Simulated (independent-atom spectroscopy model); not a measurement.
**Ion backscattering of PrAlPd**

Material: PrAlPd, density 7.065 g/cm³ (from a DFT-relaxed cell). Calculated for a thin film: kinematic factor at the mean atomic weight, Rutherford cross section in the laboratory frame with L'Ecuyer screening, area = atoms × cross section. Energy loss, isotope splitting and nuclear resonances are left out, resolution is ideal, and atoms about as light as the ion give no peak.

Conditions: 2 MeV ⁴He ions, scattering angle 160°.

```
energy (keV)  assignment  relative intensity  kinematic factor  cross section (b/sr)
        1120          Al                 4.7            0.5600                 0.223
        1728          Pd                60.9            0.8642                  2.88
        1791          Pr               100.0            0.8956                  4.73
```

Question: How do the shares of the listed intensity compare with the atomic fractions?

Answer: Pr: 60.4 % of the intensity, 33.3 % of the atoms; Pd: 36.8 % of the intensity, 33.3 % of the atoms; Al: 2.8 % of the intensity, 33.3 % of the atoms. The Rutherford cross section grows roughly as Z².
